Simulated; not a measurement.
Relaxed candidate structures of ZrO2:

A. P6₃/mmc (No. 194), hP6; a = b = 3.317 Å, c = 6.912 Å, α = β = 90.00°, γ = 120.00°; Zr 2c (0.333, 0.667, 0.250); O 4f (0.667, 0.333, 0.094)

B. Pca2₁ (No. 29), oP12; a = 5.2566 Å, b = 5.0501 Å, c = 5.0704 Å, α = β = γ = 90.00°; Zr 4a (0.031, 0.267, 0.247); O 4a (0.367, 0.070, 0.109); O 4a (0.232, 0.538, 0.000)

C. P4₂/nmc, origin choice 1 (No. 137), tP6; a = b = 3.584 Å, c = 5.177 Å, α = β = γ = 90.00°; Zr 2b (0.000, 0.000, 0.500); O 4d (0.000, 0.500, 0.202)

D. Fd-3m, origin choice 1 (No. 227), cF24, AFLOW prototype A2B_cF24_227_c_a (C9, as in SiO2); a = b = c = 9.020 Å, α = β = γ = 90.00°; Zr 8a (0.000, 0.000, 0.000); O 16c (0.125, 0.125, 0.125)

E. P4₂/nnm, origin choice 1 (No. 134), tP6; a = 4.821 Å, b = 4.821 Å, c = 3.906 Å, α = 90.00°, β = 90.00°, γ = 90.00°; O 4e (0.250, 0.250, 0.250); Zr 2a (0.000, 0.000, 0.000)

Task: Rank these by energy per atom (lowest first), as PBEsol (plane waves to 420 eV, PAW, scalar-relativistic) gives it.

Result: B (reference), C (+9 meV/atom), D (+349 meV/atom), E (+405 meV/atom), A (+709 meV/atom)

Task: Give each candidate's band gap.

Result: No candidate is metallic. A: 0.54 eV (no spin-orbit coupling); B: 3.86 eV (no spin-orbit coupling); C: 4.00 eV (no spin-orbit coupling); D: 4.79 eV (no spin-orbit coupling); E: 2.71 eV (no spin-orbit coupling).

The lowest structure calculated, P2₁/c, mP12, AFLOW prototype A2B_mP12_14_2e_e (C43, as in ZrO2), is not among these; it lies 0.02 eV/atom below the lowest of them. Probably no minimum, since a slightly shaken restart fell lower: P4₂/nnm, tP6 (by 0.35 eV/atom, to P4₂/mnm).  2 generated cells of layers, chains or molecules, poorly bound without dispersion, are left out. Each run could gain symmetry but not lose that of its start, so entries can be saddle points. From databases, or of a type measured for this composition: P4₂/nmc, tP6, and Pca2₁, oP12 (the polar orthorhombic phase); the others are generated cells (placed on structure types, drawn at random, substituted or restacked) that were not matched to a known phase here. Energies are at zero temperature and pressure, without zero-point motion. The runs use different k-meshes, so differences are rounded accordingly. No spin polarisation in the result. Gaps of cells over 8 atoms come from the SCF mesh and high-symmetry points alone.
